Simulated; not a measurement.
AlN (rock salt, Fm-3m) at seven volumes, r²SCAN (plane waves, PAW), scaled uniformly. One row is withheld.

```tsv
V (Å³/atom)	P (GPa)	gap on the k-mesh (eV)
7.488	?	?
7.735	19.28	5.90
7.981	8.94	5.84
8.228	0.01	5.52
8.475	-7.69	5.23
8.722	-14.34	4.94
8.969	-20.07	4.68
```

Fit the shown pressures and predict the withheld one.

P = (3/2)B₀(x^(7/2) − x^(5/2))[1 + (3/4)(B′ − 4)(x − 1)] with x = (V₀/V)^(2/3). Least squares on the six rows gives V₀ = 8.228 Å³/atom, B₀ = 276 GPa, B′ = 3.95. At V = 7.488, x = 1.0648 and P = 31.33 GPa. The run itself gave 31.30 GPa.

Do the same for the gap.

A parabola in y = ln(V/V₀) gives E_g = 5.53 + (-8.2)y + (-23)y² eV; at y = -0.0942 that is 6.09 eV. The run gave 5.84 eV, so one smooth curve does not hold; the edges may move to other bands or points.

This is a known high-pressure phase of the composition, computed here with static nuclei at pressures from -20 to 31 GPa. Symmetry was held in the r²SCAN relaxation; its stability against distortions is not shown here.

Potentials: the later of the program's two PAW sets.
